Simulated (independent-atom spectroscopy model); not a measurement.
# AlH₃: photoelectron survey

Material: AlH₃, density 1.493 g/cm³ (from a cell in the Crystallography Open Database). Simulated without chemical shifts from Dirac-Slater cross sections, dipole angular factors and TPP-2M paths; analyser transmission is flat. The TPP-2M gap parameter is set to 0, which shortens the paths if the solid is an insulator. Listed are full shells bound by more than 14 eV, with kinetic energy above 150 eV and area above 1 % of the strongest (a doublet is listed only if both partners pass the cuts on binding and kinetic energy, and then whole if its stronger partner passes 1 %); Auger lines and the 2s levels of N, O and F are left out, and shallow levels are bands in real solids.

Input settings:

```yaml
task: "xps"
elements: ["Al", "H"]
counts: [1, 3]
density: 1.493   # g/cm^3
photon_energy: 1486.7   # eV
source_analyser_angle: 90   # deg
valence_electrons: 6
tpp_gap_parameter: 0.0   # eV
```

Conditions: photon energy 1486.7 eV, 90° between source and analyser.

| binding energy (eV) | assignment | relative intensity |
| --- | --- | --- |
| 72.6 | Al 2p | 59.7 |
| 117.8 | Al 2s | 100.0 |

No peak is listed for H: its lines are not excited, lie outside the range or fall under the cut.
